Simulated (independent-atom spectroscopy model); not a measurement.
# X-ray reflectivity of Ta / CoSi₂ / CdTe / SiC

Model calculation of the specular X-ray reflectivity by Parratt recursion with Névot-Croce roughness and Henke factors; no beam divergence or background; θ is the grazing angle of incidence, not 2θ. Photon energy 8047.8 eV; layers from the top.

| layer | density (g/cm³) | thickness (nm) | roughness of its top (nm) |
| --- | --- | --- | --- |
| Ta | 16.56 | 22.6 | 0.1 |
| CoSi₂ | 4.94 | 12.6 | 0.61 |
| CdTe | 5.67 | 4.1 | 0.36 |
| SiC | 3.21 | substrate | 0.69 |

(θ (°), log₁₀ R): (0.070, -0.01), (0.090, -0.01), (0.110, -0.02), (0.130, -0.02), (0.150, -0.02), (0.170, -0.02), (0.190, -0.03), (0.210, -0.03), (0.230, -0.04), (0.250, -0.04), (0.270, -0.04), (0.290, -0.05), (0.310, -0.05), (0.330, -0.06), (0.350, -0.07), (0.370, -0.07), (0.390, -0.08), (0.410, -0.09), (0.430, -0.11), (0.450, -0.13), (0.470, -0.16), (0.490, -0.21), (0.510, -0.32), (0.530, -0.55), (0.550, -0.81), (0.570, -0.77), (0.590, -0.79), (0.610, -1.00), (0.630, -1.38), (0.650, -1.52), (0.670, -1.31), (0.690, -1.23), (0.710, -1.28), (0.730, -1.45), (0.750, -1.69), (0.770, -1.96), (0.790, -2.03), (0.810, -1.84), (0.830, -1.68), (0.850, -1.64)

The reflectivity stays below one half from 0.51° on. Away from its ends the grid shows 3 minima deeper than 0.02 in log₁₀ R, and log₁₀ R is -1.6 at 0.85°.
